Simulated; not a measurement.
A run. Input:

Input:
```yaml
crystal:
  lattice:
    - [2.7542707823, 0.0, 0.0]
    - [-1.3771353911, 2.3852684664, 0.0]
    - [0.0, 0.0, 8.8943107749]
  atoms:
    - { symbol: Re, position: [0.0, 0.0, 0.0] }
    - { symbol: Re, position: [0.0, 0.0, 0.5] }
    - { symbol: Re, position: [0.3333333333, 0.6666666667, 0.25] }
    - { symbol: Re, position: [0.6666666667, 0.3333333333, 0.75] }
kpoints:
  mp_grid: { grid: [17, 17, 5] }
  band_path:
    path:
      - [[0.0, 0.0, 0.0], [0.5, 0.0, 0.0], [0.3333333333, 0.3333333333, 0.0], [0.0, 0.0, 0.0], [0.0, 0.0, 0.5], [0.5, 0.0, 0.5], [0.3333333333, 0.3333333333, 0.5], [0.0, 0.0, 0.5]]  # Γ-M-K-Γ-A-L-H-A
      - [[0.5, 0.0, 0.5], [0.5, 0.0, 0.0]]  # L-M
      - [[0.3333333333, 0.3333333333, 0.5], [0.3333333333, 0.3333333333, 0.0]]  # H-K
    npoints: 12
hamiltonian:
  xc: r2scan
  dispersion: d4
  pseudopotentials: { paw: { folder: ./paw }, kind: paw }
scf:
  n_extra_bands: 8
  convergence: { dr2_threshold: 0.0000000001 }
  occupations: { method: gaussian, width: 0.1 }
checkpoint: { write: metal.run }
output:
  forces: true
  stress: true
  eigenvalues: true
  cutoff_correction: 700 eV
  dos:
    e_range: [-15.0, 12.0]
    de: 0.05
    nscf_kmesh: { grid: [26, 26, 7] }
    projected: { site_lists: { cell: [Re] } }
```

Output (shortened):

```
Pseudopotential: Re, paw, valence charge 15
Functional definition: r2SCAN
Crystal: 4 atoms, lattice volume = 58.433 Å³
Basis set: ecut = 500 eV, 1425 PW (Γ), exchange–correlation on 96×96×288 points (64 copies of the dense FFT grid, shifted against one another)
Bands: 38, of which v1, the nominal top of the filled ones, is band 30 counted from 1 (29 counted from 0)
Symmetry: 24 space group operations
Space group: P63/mmc (ITA 194), of the structure as read, at distance tolerance 3.9e-5 Å
k-points: 99 of 1445
iter 1 solved again at ethr=2.70e-3 eV; its pass at ethr=3.10e-3 eV (dr2=1.62e0 eV) is discarded
SCF iter   1: F=—  HF=-43528.702562 eV  |F-HF|=—  |Δ(HF+E_count)|=         —  Δρ=5.57e-2  dr2=1.62e0  dr2_τ=1.22e-1  ethr=2.70e-3  ⟨swp⟩=1.0  Hψ=17783  notcnv=0
preconditioner: auto → Kerker (q_TF=auto, 2.740 Å⁻¹)
SCF iter   2: F=—  HF=-43528.487890 eV  |F-HF|=—  |Δ(HF+E_count)|=   2.15e-1  Δρ=3.25e-2  dr2=5.16e-1  dr2_τ=3.48e-2  ethr=2.70e-3  ⟨swp⟩=3.0  Hψ=6880  notcnv=0
SCF iter   3: F=—  HF=-43528.409334 eV  |F-HF|=—  |Δ(HF+E_count)|=   7.86e-2  Δρ=4.24e-3  dr2=5.16e-3  dr2_τ=1.01e-3  ethr=8.59e-4  ⟨swp⟩=2.4  Hψ=7067  notcnv=0  defer=21
SCF iter   4: F=—  HF=-43528.413111 eV  |F-HF|=—  |Δ(HF+E_count)|=   3.78e-3  Δρ=1.19e-3  dr2=1.71e-3  dr2_τ=3.52e-4  ethr=8.61e-6  ⟨swp⟩=2.4  Hψ=6610  notcnv=0  defer=21
SCF iter   5: F=—  HF=-43528.413028 eV  |F-HF|=—  |Δ(HF+E_count)|=   8.31e-5  Δρ=4.03e-4  dr2=6.44e-5  dr2_τ=1.35e-5  ethr=2.85e-6  ⟨swp⟩=1.6  Hψ=4093  notcnv=0  defer=21
SCF iter   6: F=—  HF=-43528.413065 eV  |F-HF|=—  |Δ(HF+E_count)|=   3.67e-5  Δρ=8.94e-5  dr2=4.62e-6  dr2_τ=9.22e-7  ethr=1.07e-7  ⟨swp⟩=2.0  Hψ=6478  notcnv=0  defer=21
SCF iter   7: F=—  HF=-43528.413066 eV  |F-HF|=—  |Δ(HF+E_count)|=   8.87e-7  Δρ=2.21e-5  dr2=3.48e-7  dr2_τ=1.95e-8  ethr=7.71e-9  ⟨swp⟩=2.0  Hψ=5088  notcnv=0  defer=21
SCF iter   8: F=—  HF=-43528.413066 eV  |F-HF|=—  |Δ(HF+E_count)|=   1.65e-7  Δρ=3.90e-6  dr2=1.07e-8  dr2_τ=6.32e-10  ethr=5.81e-10  ⟨swp⟩=2.0  Hψ=5063  notcnv=0  defer=21
SCF iter  10: F=-43528.413066 eV  HF=-43528.413066 eV  |F-HF|=7.28e-12  |Δ(HF+E_count)|=  3.64e-11  Δρ=9.09e-8  dr2=6.95e-12  dr2_τ=6.87e-13  ethr=1.00e-12  ⟨swp⟩=5.4  Hψ=12270  notcnv=0
SCF 1 converged in 10 iterations: F = -43528.413066 eV  dr2 = 6.95e-12
NSCF: frozen V_eff on 111 k-points
NSCF: frozen V_eff on 280 k-points
SCF converged after 10 iterations
Free energy (F): -43528.413066 eV
Harris-Foulkes:  -43528.413066 eV  (|F-HF|=7.28e-12)
Internal energy: -43528.402529 eV  (E = F + TS)
E sigma→0 (E₀):  -43528.407798 eV
Entropy (-TS):   -0.010536 eV (-2.634 meV/atom)
Estimated correction to a cutoff of 700 eV: -0.003182 eV
Fermi energy:    24.152407 eV
--- Per-component energies (eV) ---
  E_band       = -334.914809
  E_kinetic    = 2095.395441
  E_local      = -3067.644496  (includes V_loc(G=0)·N_el)
  E_nonlocal   = 324.829943
  E_hartree    = 1074.796284
  E_xc         = -1348.857283
  E_vxc        = -1285.008857  (∫ρ·V_xc dr)
  E_paw        = -34948.411617  (= ΣΔE_a)
  E_vpaw       = -619.202120  (= ΣTr[D̂ρ^β])
  E_aug_tail   = 0.000066  (compensation charges beyond the density's cutoff)
  E_vtau       = 67.122596  (kinetic-family band-sum trace: ∫τ·v_τ [+ j·A + Jᵃ·Aᵃ] dr)
  E_ewald      = -7655.752499
  E_disp       = -0.874214  (pairwise vdW)
  E_core_change = -1.884154  (= ΣΔE_core)
  E_smearing   = -0.010536  (= −TS)
  E_closure    = 0.000000  (closes the sum)
  Σ components = -43528.413066   (vs F -43528.413066, Δ=0.00e0)
  [band-id]    e_kinetic+e_local+e_nonlocal+2·e_hartree+e_vxc+e_vpaw+e_augmentation_tail+e_vtau = -334.914860   (vs E_band -334.914809, Δ=-5.10e-5)
--- Forces (eV/Å), atoms counted from 1 ---
  atom   1  Re     0.00000000     0.00000000     0.00000000
  atom   2  Re     0.00000000     0.00000000     0.00000000
  atom   3  Re     0.00000000     0.00000000     0.00000000
  atom   4  Re     0.00000000     0.00000000     0.00000000
  max |Σ_I F_I| component: 9.25e-18 eV/Å
--- Stress (GPa, compression-positive) ---
       -0.000929       0.000000       0.000000
        0.000000      -0.000929       0.000000
        0.000000       0.000000       0.003466
  P = ⅓ Tr σ = 0.0005 GPa (0.005 kbar)
--- Band table (eV; the first three rows and the last of 99) ---
  k-point 0: bands = ["-57.7287", "-57.6782", "-57.6291", "-57.5779", "-19.6398", "-19.0283", "-18.9251", "-18.4725", "-18.4725", "-18.3792", "-18.3792", "-18.3768", "-18.3768", "-18.2820", "-18.2820", "-18.2649", "13.6447", "16.1039", "16.1689", "17.0715", …
  k-point 1: bands = ["-57.7254", "-57.6866", "-57.6207", "-57.5813", "-19.6086", "-19.1920", "-18.7568", "-18.4679", "-18.4679", "-18.4074", "-18.4074", "-18.3485", "-18.3485", "-18.3008", "-18.2867", "-18.2867", "13.7723", "15.4244", "16.6890", "17.0780", …
  k-point 2: bands = ["-57.7161", "-57.7021", "-57.6050", "-57.5908", "-19.5173", "-19.3739", "-18.5627", "-18.4546", "-18.4546", "-18.4337", "-18.4337", "-18.4042", "-18.3217", "-18.3217", "-18.3004", "-18.3004", "14.1432", "14.7188", "16.9823", "17.0736", …
  k-point 98: bands = ["-57.5823", "-57.5821", "-57.5321", "-57.5320", "-19.3349", "-19.3288", "-19.2715", "-19.2133", "-19.0917", "-19.0676", "-19.0052", "-18.9597", "-18.6645", "-18.6464", "-18.6028", "-18.5432", "18.7887", "18.7989", "19.3759", "19.4657", …
```

Cost: around 80 core-seconds (rough) on shared cores.

Space group P6_3/mmc (dhcp (α-La type)). The workflow started from a Materials Project entry (that database holds measured and hypothetical structures alike). Its sites differ from those of the usual phase in this space group: another stacking or structure type. The cell was relaxed with r²SCAN+D4 under the symmetry of its start; whether a distortion lowers the energy is not shown. The run is not spin-polarised. The pairwise dispersion correction was not fitted to metals. Spin–orbit coupling is left out wherever it is not named.

Potentials: the earlier of the program's two PAW sets. The files were generated under PBE; for other functionals the program regenerates the frozen cores, and for LDA and PBEsol the local potential too.

The program is a plane-wave DFT code.
